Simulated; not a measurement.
Method: DFT PBE, scalar-relativistic, plane waves, PAW. All cells share a 420 eV cutoff and Γ-centred k meshes spaced at most about 0.3 Å⁻¹ (about 0.25 or finer for metals, 2π included). Spin is collinear.

These are static total energies at zero pressure.

Compare these two cells of VCrC2, each relaxed at this level.

1. (parallel moments up to 3.8 μB, small opposite ones on other atoms)

```yaml
crystal:
  lattice:
    - [3.55000, 0.00000, 0.00000]
    - [-1.77500, 3.07439, 0.00000]
    - [0.00000, 0.00000, 5.23930]
  atoms:
    - { symbol: V, position: [0.00000, 0.00000, 0.00000] }
    - { symbol: Cr, position: [0.00000, 0.00000, 0.50000] }
    - { symbol: C, position: [0.33333, 0.66667, 0.00000] }
    - { symbol: C, position: [0.66667, 0.33333, 0.00000] }
```

2. (parallel moments up to 1.1 μB)

```yaml
crystal:
  lattice:
    - [3.84650, 0.00000, 0.00000]
    - [-1.92325, 3.33117, 0.00000]
    - [0.00000, 0.00000, 3.90111]
  atoms:
    - { symbol: V, position: [0.00000, 0.00000, 0.50000] }
    - { symbol: Cr, position: [0.33333, 0.66667, 0.50000] }
    - { symbol: C, position: [0.66667, 0.33333, 0.50000] }
    - { symbol: C, position: [0.00000, 0.00000, 0.00000] }
```

Question: Which is lower in energy, and by how much?

Answer: Cell 2 is lower, by 0.50 eV/atom. Cell 1 has space group P6/mmm (No. 191), 14.3 Å³/atom and no gap on its mesh; cell 2 has space group P-6m2 (No. 187), 12.5 Å³/atom and no gap. Counting C atoms around Cr and V (those within 1.25 times the shortest such distance or 1.15 times the sum of covalent radii; a plus sign parts nearer from farther groups; the shortest distance is added where it is long for a bond), cell 1 has V 6, Cr 12 from 3.3 Å and cell 2 has V 2+3, Cr 3. The denser one is the lower, and pressure would at first widen the difference. Even the lower one lies +1.64 eV/atom against the reference forms of the elements (uncorrected), so neither is stable at this level. Both come from invented guesses. The lowest form computed isn't among them: it has V and Cr ordered on rock salt sites, space group R-3m (No. 166), 8.8 Å³/atom, is reached from a Materials Project cell and lies 1.77 eV/atom below the best shown.

The magnetic state reached may not be the lowest. Cells relaxed within their symmetry can be saddle points. Some structure types and database cells were kept out of the candidates from the start, so a known form may be missing.
